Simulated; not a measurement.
SiNi$_{2}$:
```cif
data_Ni8Si4
_chemical_formula_sum 'Si4 Ni8'
_space_group_name_H-M_alt 'Pnma'
_space_group_IT_number 62
_space_group_name_Hall '-P 2ac 2n'
_cell_length_a 4.94629
_cell_length_b 3.69295
_cell_length_c 7.00208
_cell_angle_alpha 90.000
_cell_angle_beta 90.000
_cell_angle_gamma 90.000
loop_
_space_group_symop_operation_xyz
  'x, y, z'
  '-x, -y, -z'
  '-x+1/2, -y, z+1/2'
  'x+1/2, y, -z+1/2'
  'x+1/2, -y+1/2, -z+1/2'
  '-x+1/2, y+1/2, z+1/2'
  '-x, y+1/2, -z'
  'x, -y+1/2, z'
loop_
_atom_site_label
_atom_site_type_symbol
_atom_site_symmetry_multiplicity
_atom_site_Wyckoff_symbol
_atom_site_fract_x
_atom_site_fract_y
_atom_site_fract_z
_atom_site_occupancy
Si1 Si 4 c 0.21070 0.25000 0.11449 1
Ni1 Ni 4 c 0.04216 0.25000 0.79477 1
Ni2 Ni 4 c 0.17000 0.25000 0.43999 1
```

Relaxed with r²SCAN.

Question: Decompose the optical modes at the zone centre into irreducible representations, and say which are infrared and Raman allowed.

Answer: Point group mmm: Γ_opt = 6Ag + 3Au + 3B1g + 5B1u + 6B2g + 2B2u + 3B3g + 5B3u. Infrared: B1u, B2u, B3u. Raman: Ag, B1g, B2g, B3g.

Question: Assign frequencies (DFPT, r²SCAN in a plane-wave PAW code).

Answer: Ag 111, Au 113, B1u 123, Ag 149, B1g 152, B3g 164, B2g 165, Ag 177, B3u 178, B2g 197, B3g 202, Au 204, B1g 204, B3u 207, B3u 218, B2g 224, Ag 233, B2u 238, B1u 240, B1u 269, B2g 278, B3u 283, B1u 285, Ag 309, B2g 316, B3u 384, Au 386, B2u 387, Ag 389, B1u 389, B2g 392, B3g 395, B1g 399 cm⁻¹.

Subscripts of B labels follow the axes of the standard setting.

Symmetry was held in the r²SCAN relaxation. The workflow began spin-polarised and lost its moments. As this level gives no gap, phonon frequencies hold no LO–TO term and depend on the k-mesh and smearing (Fermi–Dirac, 0.1 eV here).

Potentials: the later of the program's two PAW sets.
